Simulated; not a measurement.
The relaxed structure here is a generated cell of Nb: the first start was made by placing the elements on the sites of a structure type, and the end was not matched to a known phase here, so it may be hypothetical. Known forms of Nb include space group No. 229.

The end point of a relaxation of Nb. Space group P6₃/mmc (No. 194), hcp (Mg type). The numbers are results of PBEsol (plane waves to 420 eV, PAW, scalar-relativistic), not measurements.

Space group P6₃/mmc (No. 194); a = 2.8326 Å, b = 2.8326 Å, c = 5.1905 Å, α = 90.00°, β = 90.00°, γ = 120.00°

```json
[
 {"atom": "Nb", "site": "2c", "symmetry": "-6m2", "x": "0.3333", "y": "0.6667", "z": "0.2500"}
]
```

```yaml
volume_per_atom: 18.03 Å³
band_gap: zero (metallic)
Density of states at the Fermi level: about 1.4 states/eV/atom (0.05 eV Fermi–Dirac broadening, 19×19×9 k-mesh)
shortest_distances: Nb–Nb 2.83 Å
k-mesh: 19×19×9
```

No spin polarisation in the result.

The run could not lower the symmetry of its start; a shaken copy of this end point relaxes with PBEsol to Im-3m (No. 229), 0.31 eV/atom lower.
